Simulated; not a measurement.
A relaxed structure of SnO2. Space group Pbcn (No. 60). Calculation: PBE (plane waves to 420 eV, PAW, scalar-relativistic).

```cif
data_O8Sn4
_chemical_formula_sum 'Sn4 O8'
_space_group_name_H-M_alt 'P 1'
_space_group_IT_number 1
_cell_length_a 4.78971
_cell_length_b 5.82365
_cell_length_c 5.30584
_cell_angle_alpha 90.000
_cell_angle_beta 90.000
_cell_angle_gamma 90.000
loop_
_space_group_symop_operation_xyz
  'x, y, z'
loop_
_atom_site_label
_atom_site_type_symbol
_atom_site_fract_x
_atom_site_fract_y
_atom_site_fract_z
_atom_site_occupancy
Sn1 Sn 0.50000 0.16511 0.75000 1
Sn2 Sn 0.00000 0.33489 0.25000 1
Sn3 Sn 0.50000 0.83489 0.25000 1
Sn4 Sn 0.00000 0.66511 0.75000 1
O1 O 0.23011 0.39290 0.92185 1
O2 O 0.73011 0.10710 0.07815 1
O3 O 0.76989 0.60710 0.07815 1
O4 O 0.26989 0.89290 0.92185 1
O5 O 0.76989 0.39290 0.57815 1
O6 O 0.26989 0.10710 0.42185 1
O7 O 0.23011 0.60710 0.42185 1
O8 O 0.73011 0.89290 0.57815 1
```

- Volume per atom: 12.33 Å³
- Shortest distances: O–Sn 2.06 Å; O–O 2.67 Å; Sn–Sn 3.28 Å
- k-mesh: 6×5×5

No spin polarisation in the result.

The run could not lose the symmetry of its start; a randomly shaken copy of 12 atoms returns to this structure.

The first start was generated by placing the elements on the sites of a structure type. Materials Project lists a structure of SnO2 in the same space group, Pbcn (No. 60); the sites were not compared with it, nor with measured phases. Known forms of SnO2 include space group No. 136.
